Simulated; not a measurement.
**Does relaxation matter for the field gradients of PbF2 with an F vacancy?**

Start: a supercell of PbF2 (fluorite type, Fm-3m) built from a Materials Project structure (computed, not necessarily an observed phase), with all atoms left at the host's positions.

```
Pb F
1.0
     0.00000    5.91590    5.91590
     5.91590    0.00000    5.91590
     5.91590    5.91590    0.00000
Pb F
8 15
Direct
  0.00000 0.00000 0.00000
  0.00000 0.00000 0.50000
  0.00000 0.50000 0.00000
  0.00000 0.50000 0.50000
  0.50000 0.00000 0.00000
  0.50000 0.00000 0.50000
  0.50000 0.50000 0.00000
  0.50000 0.50000 0.50000
  0.37500 0.37500 0.87500
  0.37500 0.87500 0.37500
  0.37500 0.87500 0.87500
  0.87500 0.37500 0.37500
  0.87500 0.37500 0.87500
  0.87500 0.87500 0.37500
  0.87500 0.87500 0.87500
  0.12500 0.12500 0.12500
  0.12500 0.12500 0.62500
  0.12500 0.62500 0.12500
  0.12500 0.62500 0.62500
  0.62500 0.12500 0.12500
  0.62500 0.12500 0.62500
  0.62500 0.62500 0.12500
  0.62500 0.62500 0.62500
```

Atom numbers follow the list; atoms alike are taken as one site, whose name carries the number of the first.

Method: Kohn–Sham DFT, PBE, plane waves and PAW, scalar-relativistic, collinear spin, 420 eV cutoff, Γ-centred 3×3×3 k-points, Fermi–Dirac smearing 0.01 eV. Start moments as typed (μB): 0 0 0 0.5 0 0.5 0.5 0.5 0 0 0 0 0 0 0 0 0 0 0 0 0 0 0 by atom.

The largest force at the start is 0.15 eV/Å. Relaxing the ions at fixed cell moves them by 0.019 Å at most (atom 4, Pb) and 0.010 Å rms. End positions:

```
CELL_PARAMETERS angstrom
0.00000 5.91590 5.91590
5.91590 0.00000 5.91590
5.91590 5.91590 0.00000
ATOMIC_POSITIONS crystal
Pb 0.00000 0.00000 0.00000
Pb 0.00000 0.00000 0.49999
Pb 0.00000 0.49999 0.00000
Pb 0.00277 0.49908 0.49908
Pb 0.49999 0.00000 0.00000
Pb 0.49908 0.00277 0.49908
Pb 0.49908 0.49908 0.00277
Pb 0.49908 0.49908 0.49908
F 0.37530 0.37530 0.87470
F 0.37530 0.87470 0.37530
F 0.37530 0.87470 0.87470
F 0.87470 0.37530 0.37530
F 0.87470 0.37530 0.87470
F 0.87470 0.87470 0.37530
F 0.87500 0.87500 0.87500
F 0.12500 0.12500 0.12500
F 0.12404 0.12404 0.62596
F 0.12404 0.62596 0.12404
F 0.12404 0.62596 0.62596
F 0.62596 0.12404 0.12404
F 0.62596 0.12404 0.62596
F 0.62596 0.62596 0.12404
F 0.62500 0.62500 0.62500
```

| site | atom | moved (Å) | first shell before | first shell after | V_zz before (10²¹ V/m²) | η before |
| --- | --- | --- | --- | --- | --- | --- |
| Pb1 | 1 | 0.000 | 8 F at 2.56 Å | 8 F at 2.56 Å | -1.82 | 0.00 |
| Pb4 | 4 | 0.019 | 7 F at 2.56 Å | 7 F at 2.56–2.58 Å | -21.4 | 0.00 |
| F9 | 9 | 0.004 | 4 Pb at 2.56 Å | 4 Pb at 2.56–2.57 Å | 0.29 | 0.04 |
| F17 | 17 | 0.011 | 4 Pb at 2.56 Å | 4 Pb at 2.56 Å | 0.097 | 0.93 |

Problem. How do the gradients change?

Solution. 

| site | atom | V_zz after | η after | change of V_zz |
| --- | --- | --- | --- | --- |
| Pb1 | 1 | -1.68 | 0.00 | +0.14 |
| Pb4 | 4 | -21.3 | 0.00 | +0.07 |
| F9 | 9 | 0.46 | 0.02 | +0.17 |
| F17 | 17 | 0.14 | 0.30 | +0.04 |

The largest change of V_zz is on F9, from 0.29 to 0.46. Sites without a gradient aren't listed.

The defect repeats with the cell of 23 atoms, so it feels its images: sites between two images don't show the values beside a lone defect, and zeros or small values of η there can come from the images' arrangement. The defect cell has no gap above 0.1 eV on its mesh, so the values can hang on the smearing and the k-mesh. Spin–orbit coupling is left out, which by the program's warning shifts gradients at and beside heavy atoms such as Pb by some per cent, and by up to a factor of two. The run lost most of its start moments on Pb; a state with other moments may lie lower.
Before: The neighbours have not yet relaxed around the defect (largest force 0.15 eV/Å), so a real crystal will differ.
After: The relaxation keeps the symmetry of the vacancy's site, so distortions that break it, Jahn–Teller ones too, aren't explored.

Time and hardware: of two timed runs behind this (inputs of 23 atoms), the shorter took 70 s of wall time and the longer 2.3 min, on one thread of Arm Neoverse V2. Launch command: `dft run input.yaml --threads 1 --pin off --max-ram 3072MiB --backend cpu --events-out ev --progress --plain --runs-dir out`. The machines were shared, so the times are rough. The program was a development build.
